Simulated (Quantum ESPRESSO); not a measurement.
# Electric field gradients in Cs$_{3}$RbBr$_{4}$ (changed cell)

```
CELL_PARAMETERS angstrom
      7.24670     0.00000     0.00000
      0.00000     7.24670     0.00000
      0.00000     0.00000     7.24670
ATOMIC_POSITIONS crystal
  Rb 0.00000 0.00000 0.00000
  Br 0.50000 0.00000 0.00000
  Cs 0.00000 0.50000 0.50000
  Br 0.50000 0.50000 0.50000
  Cs 0.50000 0.00000 0.50000
  Br 0.00000 0.00000 0.50000
  Cs 0.50000 0.50000 0.00000
  Br 0.00000 0.50000 0.00000
```
The cell was made here from a computed Materials Project entry: one of 4 Cs replaced by Rb, cell and atoms relaxed (PBE without dispersion, pw.x of a modified build of Quantum ESPRESSO, symmetry kept). The parent is CsBr in Fm-3m; whether this form has been observed was not checked. The swapped cell is a model, not a known phase. Stability against distortions was not tested.

Principal values are ordered |Vxx| ≤ |Vyy| ≤ |Vzz|, η = (Vxx − Vyy)/Vzz, and C_Q = eQVzz/h is given by its size. Cores are frozen. Against all-electron runs on small test molecules, this scheme's |Vzz| missed by −5 % on Br.

Quadrupole moments taken as inputs (sizes, barn, from the tables of PySCF and pymatgen): ⁸⁵Rb 0.276, ⁷⁹Br 0.313, ¹³³Cs 0.00343.

Problem. What do the calculations give at each independent site (field gradients by PBE PAW (JTH datasets; density from pw.x of Quantum ESPRESSO, gradients reconstructed from it by a script), 20 Ha, k-mesh 3×3×3 through Γ)?

Solution. 
```
site                 site symmetry  Vzz (a.u.)   η_Q          ∣C_Q∣ (MHz)
-------------------  -------------  ----------  ----  -------------------
Rb (atom 1)                   m-3m           0     –             0 (⁸⁵Rb)
Br1 (atoms 2, 6, 8)          4/mmm       0.246  0.00          18.1 (⁷⁹Br)
Cs (atoms 3, 5, 7)           4/mmm  under 0.02     –  under 0.016 (¹³³Cs)
Br2 (atom 4)                  m-3m           0     –             0 (⁷⁹Br)
```
